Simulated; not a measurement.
The cell whose phonons are given is a generated cell of Bi: the first start was made by placing the elements on the sites of a structure type, and the end was not matched to a known phase here, so it may be hypothetical. Known forms of Bi include space group No. 166.

Phonons of a relaxed structure of Bi by density-functional perturbation theory (low response-accuracy setting, no LO–TO term) at Γ and zone-boundary points with q components 0 or ½ of the primitive reciprocal vectors. Computed with PBEsol (plane waves to 420 eV, PAW, scalar-relativistic). Γ-centred k-mesh 14×14×14, Fermi–Dirac smearing 0.05 eV. The values are rounded to 5 cm⁻¹; in metals and narrow-gap cells they move by 10 % and more with mesh and smearing.

```yaml
crystal:
  lattice:
    - [-2.27399, 2.27399, 3.31394]
    - [2.27399, -2.27399, 3.31394]
    - [2.27399, 2.27399, -3.31394]
  atoms:
    - { symbol: Bi, position: [0.77273, 0.77273, 0.00000] }
    - { symbol: Bi, position: [0.22727, 0.22727, 0.00000] }
```

Space group I4/mmm (No. 139).

| q | wavenumbers (cm⁻¹; i marks imaginary) |
|---|---|
| Γ | 20i (×2), 0 (×3), 95 |
| N (½, 0, 0) | 45, 75, 80, 85, 90, 115 |
| X (½, ½, 0) | 10, 15, 30, 65, 80, 105 |
| M (½, ½, ½) | 10 (×2), 40, 60 (×2), 110 |

Task: What do these wavenumbers say about the structure?

Result: Weak imaginary modes at Γ (20i cm⁻¹); they suggest a saddle point, but so soft a mode may also come from the k-mesh, so it needs a check by displacing the atoms and relaxing.

Task: The atoms are displaced along the most unstable mode at Γ (one member of a degenerate set) (largest move 0.15 Å) and cell and atoms are relaxed. What results?

Result: The pattern moves Bi by 1.00 (largest amplitude of each element, relative to the largest of all) and lowers the symmetry to C2/m (No. 12) in a cell of 2 atoms. On relaxation it ends in R-3m (No. 166), AFLOW prototype A_hR2_166_c (A7, as in As), the known form of Bi, which is slightly lower in energy than the parent; volume +0.5 %.

Bi has the trigonal space group R-3m, hexagonal axes (No. 166), Pearson symbol hR2. Conventional cell: a = 4.526 Å, b = 4.526 Å, c = 11.645 Å, α = 90.00°, β = 90.00°, γ = 120.00°. Bi on 6c has 3 Bi at 3.082 Å and 3 Bi at 3.447 Å (octahedral). (Neighbours: up to the widest gap in distance over summed covalent radii, below 1.35, at either atom.)
(The calculation used a cell of 2 atoms; values per cell refer to that cell.)

No spin polarisation in the result.
